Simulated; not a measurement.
Input:

Input:
```yaml
crystal:
  lattice:
    - [3.1215573998, 0.0, 0.0]
    - [0.0, 3.1215573998, 0.0]
    - [0.0, 0.0, 3.1215573998]
  atoms:
    - { symbol: Ir, position: [0.0, 0.0, 0.0] }
    - { symbol: W, position: [0.5, 0.5, 0.5] }
kpoints:
  mp_grid: { grid: [13, 13, 13] }
hamiltonian:
  xc: pbesol
  pseudopotentials: { paw: { folder: ./paw }, kind: paw }
scf:
  occupations: { method: fermi_dirac, width: 0.1 }
phonons:
  method: dfpt
  response_accuracy: low
  eigenvectors: true
  rigid_motions: translations
```

Output (shortened):

```
Pseudopotential: Ir, paw, valence charge 17
Pseudopotential: W, paw, valence charge 14
Functional definition: PBEsol
Crystal: 2 atoms, lattice volume = 30.417 Å³
Basis set: ecut = 420 eV, 619 PW (Γ), exchange–correlation on 48×48×48 points (8 copies of the dense FFT grid, shifted against one another)
Bands: 20, of which v1, the nominal top of the filled ones, is band 16 counted from 1 (15 counted from 0)
Symmetry: 48 space group operations
k-points: 196 of 2197 (irreducible under 8 space group operations, time reversal used)
SCF iter   1: F=—  HF=-22057.918453 eV  |F-HF|=—  |Δ(HF+E_count)|=         —  Δρ=7.49e-2  dr2=3.13e0  ethr=3.10e-3  ⟨swp⟩=4.1  Hψ=15186  notcnv=0
preconditioner: auto → none
SCF iter   2: F=—  HF=-22057.628562 eV  |F-HF|=—  |Δ(HF+E_count)|=   2.90e-1  Δρ=5.90e-2  dr2=2.07e0  ethr=3.10e-3  ⟨swp⟩=2.0  Hψ=6083  notcnv=0
SCF iter   3: F=—  HF=-22057.259268 eV  |F-HF|=—  |Δ(HF+E_count)|=   3.69e-1  Δρ=1.13e-2  dr2=2.92e-2  ethr=3.10e-3  ⟨swp⟩=2.0  Hψ=6236  notcnv=0
SCF iter   4: F=—  HF=-22057.253516 eV  |F-HF|=—  |Δ(HF+E_count)|=   5.75e-3  Δρ=2.27e-3  dr2=8.25e-4  ethr=9.41e-5  ⟨swp⟩=2.6  Hψ=8113  notcnv=0
SCF iter   5: F=—  HF=-22057.253604 eV  |F-HF|=—  |Δ(HF+E_count)|=   8.77e-5  Δρ=3.63e-4  dr2=6.03e-5  ethr=2.66e-6  ⟨swp⟩=2.6  Hψ=6229  notcnv=0
SCF iter   6: F=—  HF=-22057.253599 eV  |F-HF|=—  |Δ(HF+E_count)|=   4.68e-6  Δρ=3.67e-5  dr2=5.78e-7  ethr=1.95e-7  ⟨swp⟩=1.5  Hψ=4099  notcnv=0
SCF iter   7: F=—  HF=-22057.253598 eV  |F-HF|=—  |Δ(HF+E_count)|=   1.07e-6  Δρ=4.06e-6  dr2=5.92e-9  ethr=1.87e-9  ⟨swp⟩=2.1  Hψ=5321  notcnv=0
SCF iter   8: F=—  HF=-22057.253598 eV  |F-HF|=—  |Δ(HF+E_count)|=  3.64e-10  Δρ=3.16e-7  dr2=2.77e-11  ethr=1.91e-11  ⟨swp⟩=2.0  Hψ=5786  notcnv=0
SCF iter   9: F=-22057.253598 eV  HF=-22057.253598 eV  |F-HF|=1.09e-11  |Δ(HF+E_count)|=  7.28e-12  Δρ=6.59e-8  dr2=2.17e-12  ethr=1.00e-12  ⟨swp⟩=5.0  Hψ=15571  notcnv=0
SCF 1 converged in 9 iterations: F = -22057.253598 eV  dr2 = 2.17e-12
DFPT response loops at Γ: preconditioner auto → Kerker (q_TF=auto, 2.737 Å⁻¹) (partly filled bands, converged f_vac=0.000) …
SCF converged after 9 iterations
Free energy (F): -22057.253598 eV
Harris-Foulkes:  -22057.253598 eV  (|F-HF|=1.09e-11)
Internal energy: -22057.147190 eV  (E = F + TS)
E sigma→0 (E₀):  -22057.200394 eV
Entropy (-TS):   -0.106409 eV (-53.204 meV/atom)
Fermi energy:    23.667818 eV
--- Per-component energies (eV) ---
  E_band       = -188.107646
  E_kinetic    = 962.018932
  E_local      = -1734.151881  (includes V_loc(G=0)·N_el)
  E_nonlocal   = 171.179972
  E_hartree    = 673.887953
  E_xc         = -494.792702
  E_vxc        = -487.322118  (∫ρ·V_xc dr)
  E_paw        = -17581.414386  (= ΣΔE_a)
  E_vpaw       = -447.608936  (= ΣTr[D̂ρ^β])
  E_aug_tail   = 0.000505  (compensation charges beyond the density's cutoff)
  E_ewald      = -4054.362789
  E_core_change = 0.487206  (= ΣΔE_core)
  E_smearing   = -0.106409  (= −TS)
  E_closure    =  0.000000  (closes the sum)
  Σ components = -22057.253598   (vs F -22057.253598, Δ=0.00e0)
  [band-id]    e_kinetic+e_local+e_nonlocal+2·e_hartree+e_vxc+e_vpaw+e_augmentation_tail = -188.107622   (vs E_band -188.107646, Δ=2.38e-5)
--- Band table (eV; the first three rows and the last of 196) ---
  k-point 0: bands = ["-69.0167", "-50.7832", "-25.7979", "-25.7979", "-25.7979", "-14.8635", "-14.8635", "-14.8635", "13.1707", "16.7920", "16.7920", "20.5228", "20.5228", "20.5228", "24.1776", "24.1776", "27.0803", "27.0803", "27.0803", "31.2907"]
  k-point 1: bands = ["-69.0165", "-50.7826", "-25.8030", "-25.7971", "-25.7971", "-14.8804", "-14.8634", "-14.8634", "13.3114", "16.8608", "16.8984", "20.5111", "20.5111", "20.5744", "24.0072", "24.2378", "26.6037", "26.6037", "26.9709", "30.7341"]
  k-point 2: bands = ["-69.0160", "-50.7811", "-25.8170", "-25.7950", "-25.7950", "-14.9271", "-14.8631", "-14.8631", "13.7237", "17.0653", "17.1943", "20.4855", "20.4855", "20.7251", "23.5329", "24.3976", "25.6400", "25.6400", "26.6635", "29.4933"]
  k-point 195: bands = ["-69.0080", "-50.7520", "-25.8708", "-25.8704", "-25.8704", "-15.0931", "-15.0931", "-15.0914", "18.7797", "18.9566", "18.9566", "19.9095", "19.9111", "19.9111", "23.2339", "23.2339", "26.7194", "26.7194", "28.1194", "30.7838"]
--- Phonons (Γ-DFPT): 2 representative perturbations + reference, on 196 of 2197 k-points (Σ response iterations 5) ---
  ASR residual: 1.180e-3 → 0.000e0 eV/Å²; symmetrization residual: 1.334e-4 eV/Å²
  ASR residual per site (eV/Å²): 4.25e-4 1.18e-3
  Γ frequencies (cm⁻¹): -51.86 -51.86 -51.86 0.00 0.00 0.00
  non-analytic LO–TO correction: not included (Born effective charges unavailable; polar crystals: no LO–TO splitting at Γ)
```

Cost: roughly 50 core-seconds on shared cores.

Space group Pm-3m (CsCl type). The start of the workflow was typed in or built on a structure type; neither database checked (COD, Materials Project) lists it. COD files the formula under space group No. 51, so this cell is another polymorph or a model. Its standing as an ambient phase is unchecked. Symmetry was held in the PBEsol relaxation. At this level the phase is dynamically unstable (imaginary phonons). No spin polarisation was allowed. Its formation energy is positive at this level, so the cell may be metastable or incomplete. As this level gives no gap, phonon frequencies hold no LO–TO term and depend on the k-mesh and smearing (Fermi–Dirac, 0.1 eV here). Spin–orbit coupling is left out wherever it is not named.

Potentials: the earlier of the program's two PAW sets. The files were generated under PBE; for other functionals the program regenerates the frozen cores, and for LDA and PBEsol the local potential too.

The program is a plane-wave DFT code.
